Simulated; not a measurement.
## AlAs (zinc blende), energy over volume and axial ratio

AlAs (zinc blende)

```yaml
crystal:
  lattice:
    - [0.00000, 2.83898, 2.83898]
    - [2.83898, 0.00000, 2.83898]
    - [2.83898, 2.83898, 0.00000]
  atoms:
    - { symbol: As, position: [0.75000, 0.75000, 0.75000] }
    - { symbol: Al, position: [0.00000, 0.00000, 0.00000] }
```

Two coordinates are scanned: the volume, and the ratio of the stretch along z (the conventional c axis) to the stretch across it. Atoms keep their fractional coordinates.

The numbers are results of r2SCAN (plane waves to 500 eV, PAW, scalar-relativistic), not measurements. k mesh 10×10×10 (Γ-centred), Fermi-Dirac smearing 0.05 eV. E stands for the smeared free energy. Stress and pressure are positive under compression. AlAs was relaxed with its symmetry unable to fall. The zero of ΔE is the relaxed starting cell.

ΔE (kJ/mol of atoms), with V/V₀ across and (c/a)/(c/a)₀ down:

```
(c/a)/(c/a)₀ \ V/V₀  0.960  0.973  0.987  1.000  1.013  1.027  1.040
-------------------  -----  -----  -----  -----  -----  -----  -----
0.880                 4.45   4.04   3.84   3.84   4.02   4.36   4.87
0.920                 2.51   2.05   1.80   1.74   1.87   2.17   2.62
0.960                 1.31   0.81   0.53   0.44   0.54   0.82   1.25
1.000                 0.90   0.39   0.09   0.00   0.09   0.36   0.78
1.040                 1.33   0.83   0.54   0.46   0.56   0.83   1.26
1.080                 2.66   2.18   1.92   1.85   1.97   2.26   2.71
1.120                 4.92   4.48   4.25   4.21   4.36   4.67   5.15
```

σzz − σxx (GPa), with V/V₀ across and (c/a)/(c/a)₀ down:

```
(c/a)/(c/a)₀ \ V/V₀  0.960  0.973  0.987  1.000  1.013  1.027  1.040
-------------------  -----  -----  -----  -----  -----  -----  -----
0.880                 5.69   5.79   5.89   5.96   6.03   6.09   6.14
0.920                 4.11   4.18   4.23   4.27   4.31   4.34   4.37
0.960                 2.23   2.25   2.27   2.29   2.31   2.32   2.33
1.000                 0.00   0.00   0.00   0.00   0.00   0.00   0.00
1.040                -2.57  -2.59  -2.60  -2.61  -2.61  -2.61  -2.61
1.080                -5.48  -5.49  -5.50  -5.51  -5.50  -5.50  -5.49
1.120                -8.69  -8.69  -8.69  -8.68  -8.66  -8.63  -8.60
```

Read from the data:

The shear modulus C′ = (C11 − C12)/2 (fit, atoms clamped) comes out as 31 GPa. Lowest place on the grid: V/V₀ = 1.000, (c/a)/(c/a)₀ = 1.000 (0.0 meV/atom). Highest place on the grid: V/V₀ = 1.040, (c/a)/(c/a)₀ = 1.120 (53.4 meV/atom).

The 49 points together took very roughly 7 core-minutes.

(Under strain, the slope of the energy per volume gives the stress and its curvature an elastic modulus.)
